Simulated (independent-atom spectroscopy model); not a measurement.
## X-ray reflectivity of AlAs / MgO

Simulated: specular X-ray reflectivity by Parratt recursion with Névot-Croce roughness and Henke factors; no beam divergence or background; θ is the grazing angle of incidence, not 2θ. Photon energy 6930.3 eV; layers from the top.

```tsv
layer	density (g/cm³)	thickness (nm)	roughness of its top (nm)
AlAs	3.68	21.7	0.63
MgO	3.58	substrate	0.88
```

(θ (°), log₁₀ R): (0.100, -0.01), (0.150, -0.02), (0.200, -0.03), (0.250, -0.05), (0.300, -0.12), (0.350, -0.92), (0.400, -1.28), (0.450, -1.76), (0.500, -1.93), (0.550, -2.05), (0.600, -2.31), (0.650, -2.59), (0.700, -2.69), (0.750, -2.75), (0.800, -2.92), (0.850, -3.15), (0.900, -3.27), (0.950, -3.31), (1.000, -3.41), (1.050, -3.60), (1.100, -3.76), (1.150, -3.81), (1.200, -3.86), (1.250, -3.99), (1.300, -4.16), (1.350, -4.26), (1.400, -4.30), (1.450, -4.38), (1.500, -4.52), (1.550, -4.66), (1.600, -4.73), (1.650, -4.78), (1.700, -4.88), (1.750, -5.02), (1.800, -5.13), (1.850, -5.19), (1.900, -5.26), (1.950, -5.37), (2.000, -5.50), (2.050, -5.59), (2.100, -5.66), (2.150, -5.75), (2.200, -5.87), (2.250, -5.98), (2.300, -6.07), (2.350, -6.14), (2.400, -6.24), (2.450, -6.36), (2.500, -6.47), (2.550, -6.55)

The reflectivity stays below one half from 0.35° on. Away from its ends the grid shows no minima deeper than 0.02 in log₁₀ R, and log₁₀ R is -6.6 at 2.55°.
